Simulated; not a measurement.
Ti$_{2}$N (anti-anatase, I4_1/amd), the unnamed program at the PBEsol level (PAW), all energies at zero smearing, with the estimated change up to a 700 eV cutoff added, with one set of potentials and settings (totals compare only within such a set). Cell of 6 atoms (4 Ti, 2 N): -10661.266 eV.

| element | reference phase | E (eV/atom) |
|---|---|---|
| Ti | P6/mmm, 3 atoms in the cell | -2473.9117 |
| N | P2_13, 8 atoms in the cell | -378.4882 |

Formation energy per atom, worked out: (-10661.266 − 4×(-2473.9117) − 2×(-378.4882))/6 = -1.440 eV/atom (-139 kJ per mol of atoms), at 0 K, without zero-point energy or fitted corrections.

The workflow started from a Materials Project entry (that database holds measured and hypothetical structures alike); the Crystallography Open Database files this formula in space group No. 141, but the cells were not matched. Whether it is the stable phase at ambient conditions was not checked. The PBEsol relaxation kept the symmetry of its start; of distortions, only those at the zone centre were tested. The run is not spin-polarised. The references are the lowest solids computed at this level, not always the standard phases (solids in place of the gases).

Potentials: the later of the program's two PAW sets.
